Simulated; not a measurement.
# LuSe, relaxation

The input file (plane waves):

```yaml
crystal:
  lattice:
    - [0.0, 2.625623, 2.625623]
    - [2.625623, 0.0, 2.625623]
    - [2.625623, 2.625623, 0.0]
  atoms:
    - { symbol: Lu, position: [0.0, 0.0, 0.0] }
    - { symbol: Se, position: [0.5, 0.5, 0.5] }
  symmetry: { tolerance: 0.0003 }
kpoints:
  mp_grid: { grid: [9, 9, 9], shift: [0, 0, 0] }
magnetization:
  noncollinear: true
  spin_orbit: true
scf:
  occupations: { method: fermi_dirac }
  lower_state_search: "off"
hamiltonian:
  pseudopotentials: { kind: paw_fr }
  xc: lda
basis:
  ecutwfc: 420
  fft_grid_basis: typed
relax:
  max_steps: 40
  cell: { p_target: 20.0 }
  f_tol: 0.03
output:
  forces: true
  stress: true
  eigenvalues: true
  bader: true
  populations: true
  elf: true
  write_potential: true
  volumetric_format: npy
  dos:
    e_range: [-12, 8]
    de: 0.05
    projected: { site_lists: { Lu: [Lu], Se: [Se] } }
    method: { smearing: { sigma: 0.1, scheme: gaussian } }
  write_density: true
checkpoint:
  read: saved_state
```

Launch command:

```bash
dft run input.yaml --threads 2 --pin off --max-ram 2560MiB --backend cpu --events-out ev --progress --plain --runs-dir out
```

Origin of the cell: a known structure type with other elements, at an estimated volume, so it need not be a known compound.

The smearing width isn't typed, so it takes its default of 0.1 eV.

The saved state is a converged single point of the same cell.

Steps («new basis» is an SCF on plane waves selected anew at the same cell):

| step | ΔH (meV/atom) | max force component (eV/Å) | P (GPa) | volume (Å³) | SCF iterations | step was |
| --- | --- | --- | --- | --- | --- | --- |
| 1 | 0.0 | 0.000 | 17.94 | 36.20 | 7 | accepted |
| 2 | 0.3 | 0.000 | 22.53 | 35.30 | 7 | rejected |
| 3 | -1.5 | 0.000 | 19.96 | 35.79 | 10 | accepted |
| 4 | -1.4 | 0.000 | 19.96 | 35.79 | 6 | new basis |

The starting structure.

Space group Fm-3m (No. 225); the run's cell has a = 3.713 Å, b = 3.713 Å, c = 3.713 Å, α = 60.00°, β = 60.00°, γ = 60.00°. Shortest distances: Lu–Se 2.63 Å.

After:

Space group Fm-3m (No. 225); the run's cell has a = 3.699 Å, b = 3.699 Å, c = 3.699 Å, α = 60.00°, β = 60.00°, γ = 60.00°. Shortest distances: Lu–Se 2.62 Å.

```xyz
2
Lattice="0.0000 2.6156 2.6156 2.6156 0.0000 2.6156 2.6156 2.6156 0.0000" Properties=species:S:1:pos:R:3 pbc="T T T"
Lu    0.0000    0.0000    0.0000
Se    2.6156    2.6156    2.6156
```

```
Enthalpy lowered by     : 1.4 meV/atom
Volume change           : -1.14 %
Final pressure          : 19.96 GPa
Relaxation steps listed : 4
```

Caveats: no moments, though an odd count or open d shells may carry them; the relaxation held the start's symmetry, so the end may be a saddle point.

It ran for 47 s on 2 threads of Arm Neoverse V1 (shared host), peak memory 0.58 GiB, from a saved density.
